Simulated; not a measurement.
# A strain series on BeSnP2 (ordering on zincblende): epitaxial in the xy plane

An ordered 4-atom cell of BeSnP2 on the zincblende lattice (R3m), relaxed with r2SCAN, then strained (epitaxial in the xy plane; changes of length per length, axes as in the cell below) with the atoms relaxed again within the symmetry that is left. It is trigonal, R3m (No. 160); conventional cell a = 3.838 Å, c = 18.903 Å, 20.09 Å³ an atom. Be has 4 P at 2.24–2.25 Å; Sn has 4 P at 2.46–2.51 Å; P has 3 Be at 2.25 Å and 1 Sn at 2.46 Å; P has 1 Be at 2.24 Å and 3 Sn at 2.51 Å. (Calculated; spin-unpolarised; the phase may be known or hypothetical.)

```
Be Sn P
1.0
     1.91885    1.10785    6.30084
    -1.91885    1.10785    6.30084
     0.00000   -2.21570    6.30084
Be Sn P
1 1 2
Cartesian
  1.9189 1.1079 6.4312
  0.0000 0.0000 9.3072
  0.0000 0.0000 6.8478
  0.0000 0.0000 16.7940
```

Gaps are the least over each mesh (PBE 8×8×8, r2SCAN 8×8×8, HSE06 6×6×6 when unstrained) and the special points, which keep their unstrained names; stress is the change from the unstrained cell, compression positive.

```tsv
strain (%)	free normal strain (%)	gap, PBE (eV)	gap, r2SCAN (eV)	gap, HSE06 (eV)	edges, HSE06	in-plane stress, r2SCAN (GPa)	energy rise, r2SCAN (meV/atom)
-4.0	+1.75	0.179	0.389	0.807	Γ → F	+8.27	38.6
-1.0	+0.45	0.482	0.723	1.166	Γ → F	+1.82	2.2
0.0	0.00	0.522	0.772	1.210	Γ → F	0.00	0.0
+1.5	-0.67	0.543	0.795	1.214	Γ → F	-2.45	4.8
```

Between zero and the nearest strains the slope of the HSE06 gap against strain is +0.044 eV per percent for negative and +0.003 for positive strain.

No spin-orbit coupling is included; it can move band edges with weight on the heavy atoms by tenths of an eV.

Wall time of the runs with 4 atoms in the input: PBE single point (4 runs), 4.2 to 6.7 s each; r2SCAN single point (4 runs), 8.3 to 13 s each; HSE06 single point (4 runs), 2.4 to 4.9 min each. They ran on 2 to 4 threads of Arm Neoverse V1 (where recorded). Launch command of the longest: `dft run input.yaml --threads 2 --pin off --max-ram 2211MiB --backend cpu --events-out ev --progress --plain --runs-dir out`. Each time covers all that its run computed. Some hosts were shared with other jobs. The program was a development build.
